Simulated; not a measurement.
Formation energies at 0 K from r²SCAN in a plane-wave PAW code, against the elements in the same set-up, with no fitted corrections:

```
phase                                                 ΔH_f (eV/atom)
----------------------------------------------------  --------------
TiAl2, Cmmm (Al on 2a, Al on 4j, Ti on 4i, Al on 2c)          -0.469
TiAl, L1₀ or tetragonal B2                                    -0.445
Ti3Al, P6_3/mmc (Ti on 6h, Al on 2c)                          -0.297
```

Problem. Is TiAl3, I4/mmm (Al on 2b, Al on 4d, Ti on 2a) stable against these phases and the elements? Estimate its formation energy too.

Solution. Its ΔH_f is -0.433 eV/atom. The lowest competing mixture is 0.75 TiAl2 + 0.25 Al (fractions of atoms) at -0.352 eV/atom, so it lies below that mixture and is stable within this set. The full set behind this holds at least three quarters of the ordered compounds of these elements in the selection from the Crystallography Open Database that was checked; others could change the result.

Standing as an ambient phase not checked: TiAl2, Cmmm (Al on 2a, Al on 4j, Ti on 4i, Al on 2c). All cells were relaxed under the symmetry of their starts (and spin orders); stability against distortions was not tested throughout. Rows with no word on spin ran without spin polarisation.

Potentials: the later of the program's two PAW sets.

Formation energies count from the lowest solids of the elements computed at the same level: fcc Al and, for Ti, the ω phase (P6/mmm) rather than the familiar hcp.
